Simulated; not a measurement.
One crystal and one scan (energy over volume and axial ratio) at two levels, PBE (plane waves to 420 eV, PAW, scalar-relativistic) and r2SCAN (plane waves to 500 eV, PAW, scalar-relativistic), each from its own relaxed cell and on its own mesh. The cell shown is that of PBE.

CdO (rock salt)

```yaml
crystal:
  lattice:
    - [0.00000, 2.38417, 2.38417]
    - [2.38417, 0.00000, 2.38417]
    - [2.38417, 2.38417, 0.00000]
  atoms:
    - { symbol: O, position: [0.00000, 0.00000, 0.00000] }
    - { symbol: Cd, position: [0.50000, 0.50000, 0.50000] }
```

The relaxed cell is deformed in two ways at once: its volume V is scaled, and at that volume it is stretched along z (the c axis of the conventional cell) so that c/a changes. Fractional atomic positions are held.

The energy includes the smearing's −TS. CdO was relaxed with its symmetry unable to fall. The PAW data are the program's earlier set. With partly filled bands, the response to shear is sensitive to the k mesh, so small differences along c/a are uncertain. Percentages come from the unrounded values. Both scans cover V/V₀ from 0.960 to 1.040 and (c/a)/(c/a)₀ from 0.920 to 1.080.

```tsv
quantity	PBE	r2SCAN	PBE − r2SCAN
Lattice constant a (Å)	4.768	4.708	+0.060 (+1.3 %)
Shear modulus C′ = (C11 − C12)/2 (fit, atoms clamped) (GPa)	40	54	-14 (-25 %)
```

PBE gives the higher value for: lattice constant a. PBE gives the lower value for: shear modulus C′.

(A scan under strain: stresses follow from slopes of the energy per volume, elastic moduli from its curvatures.)
